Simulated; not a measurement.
SrZrO3:
```xyz
10
Lattice="2.9028 1.6759 4.7090 -2.9028 1.6759 4.7090 0.0000 -3.3519 4.7090" Properties=species:S:1:pos:R:3 pbc="T T T"
Sr     0.0000     0.0000     3.7717
Sr     0.0000     0.0000    10.8352
Zr     0.0000     0.0000     0.1643
Zr     0.0000     0.0000     7.2278
O      1.6364     0.4751     5.9884
O     -1.2297     1.1796     5.9884
O     -0.4067    -1.6547     5.9884
O      0.4067     1.6971     8.3429
O     -1.6731    -0.4963     8.3429
O      1.2664    -1.2008     8.3429
```

This is the PBEsol-relaxed structure.

All from the unnamed program at the PBEsol level (PAW), unless another level is named. Predict the vibrational entropy at 300 K.

24.9 J/(K·mol of atoms).

Predict the highest zone-centre frequency (without LO–TO term).

789 cm^-1.

And the zero-point energy?

54.1 meV/atom.

Space group R3c. The start of the workflow was typed in or built on a structure type; neither database checked (COD, Materials Project) lists it. COD files the formula under space group No. 62, 63, 221, so this cell is another polymorph or a model. Its standing as an ambient phase is unchecked. The cell was relaxed with PBEsol under the symmetry of its start; phonons on a q-mesh show no instability. The run is not spin-polarised.

Potentials: the earlier of the program's two PAW sets. The files were generated under PBE; for other functionals the program regenerates the frozen cores, and for LDA and PBEsol the local potential too.
